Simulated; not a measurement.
An input:

Input:
```yaml
crystal:
  lattice:
    - [2.1770605627, 1.2569265019, 17.8011986426]
    - [-2.1770605627, 1.2569265019, 17.8011986426]
    - [0.0, -2.5138530038, 17.8011986426]
  atoms:
    - { symbol: Ba, position: [0.0, 0.0, 0.0] }
    - { symbol: Sr, position: [0.598182177, 0.598182177, 0.598182177] }
    - { symbol: Sr, position: [0.401817823, 0.401817823, 0.401817823] }
    - { symbol: Sr, position: [0.1994529322, 0.1994529322, 0.1994529322] }
    - { symbol: Sr, position: [0.8005470678, 0.8005470678, 0.8005470678] }
kpoints:
  mp_grid: { grid: [11, 11, 11] }
  band_path:
    path:
      - [[0.0, 0.0, 0.0], [0.5, 0.5, 0.5], [0.8300095706, 0.1699904294, 0.5]]  # Γ-T-H_2
      - [[0.5, -0.1699904294, 0.1699904294], [0.5, 0.0, 0.0], [0.0, 0.0, 0.0], [0.3349952147, -0.3349952147, 0.0]]  # H_0-L-Γ-S_0
      - [[0.6650047853, 0.0, 0.3349952147], [0.5, 0.0, 0.5], [0.0, 0.0, 0.0]]  # S_2-F-Γ
    npoints: 16
hamiltonian:
  xc: r2scan
  pseudopotentials: { kind: paw }
scf:
  n_extra_bands: 10
  convergence: { dr2_threshold: 0.0000000001 }
  occupations: { method: gaussian, width: 0.1 }
checkpoint: { write: metal.run }
output:
  forces: true
  stress: true
  eigenvalues: true
  cutoff_correction: 700 eV
  dos:
    e_range: [-15.0, 12.0]
    de: 0.05
    nscf_kmesh: { grid: [17, 17, 17] }
    projected: { site_lists: { cell: [Ba, Sr] } }
```

Question: How many symmetry operations and irreducible k-points will the run report?

Answer: 12 operations, 146 of 1331 k-points.

Question: With a cutoff of 500 eV, how many plane waves at Γ?

Answer: 7373.

It took about 12 core-minutes (a rough figure) on shared server cores.

Space group R-3m. The first step of the workflow began from a Materials Project structure, measured or hypothetical; the Crystallography Open Database copy checked does not list it. With Ba and Sr taken as one species the cell has the higher symmetry Fm-3m, so it may be an ordered model of a mixed-site phase. Its standing as an ambient phase is unchecked. The cell was relaxed with r²SCAN under the symmetry of its start; whether a distortion lowers the energy is not shown. Spin–orbit coupling is left out wherever it is not named.

Potentials: the later of the program's two PAW sets.

The program is a plane-wave DFT code.
